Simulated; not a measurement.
Consider the following.

TiCdO3:
```cif
data_Cd2O6Ti2
_chemical_formula_sum 'Ti2 Cd2 O6'
_space_group_name_H-M_alt 'P 1'
_space_group_IT_number 1
_cell_length_a 5.78482
_cell_length_b 5.78482
_cell_length_c 5.78482
_cell_angle_alpha 53.764
_cell_angle_beta 53.764
_cell_angle_gamma 53.764
loop_
_space_group_symop_operation_xyz
  'x, y, z'
loop_
_atom_site_label
_atom_site_type_symbol
_atom_site_fract_x
_atom_site_fract_y
_atom_site_fract_z
_atom_site_occupancy
Ti1 Ti 0.85042 0.85042 0.85042 1
Ti2 Ti 0.14958 0.14958 0.14958 1
Cd1 Cd 0.63657 0.63657 0.63657 1
Cd2 Cd 0.36343 0.36343 0.36343 1
O1 O 0.80343 0.43772 0.03636 1
O2 O 0.19657 0.56228 0.96364 1
O3 O 0.03636 0.80343 0.43772 1
O4 O 0.96364 0.19657 0.56228 1
O5 O 0.43772 0.03636 0.80343 1
O6 O 0.56228 0.96364 0.19657 1
```

This is the PBEsol-relaxed structure.

**Question.** All from DFT-PBEsol with PAW potentials, unless another level is named. Predict the Born charges (a third of the trace).

**Answer.** Ti +5.09, Cd +2.69, O -2.59 e.

**Question.** What about the electronic dielectric constant ε∞ (DFPT)?

**Answer.** 6.03 (xx = yy), 5.27 (zz).

**Question.** And the Bader charges?

**Answer.** Ti +2.21, Cd +1.27, O -1.16 e.

Space group R-3. The workflow started from a Materials Project entry (that database holds measured and hypothetical structures alike); the Crystallography Open Database files this formula in space group No. 148, but the cells were not matched. Its standing as an ambient phase is unchecked. The cell was relaxed with PBEsol under the symmetry of its start; its stability against distortions is not shown here. No spin polarisation was allowed. Scalar-relativistic: spin–orbit coupling is off unless named, which matters more the heavier the elements.

Potentials: the later of the program's two PAW sets.
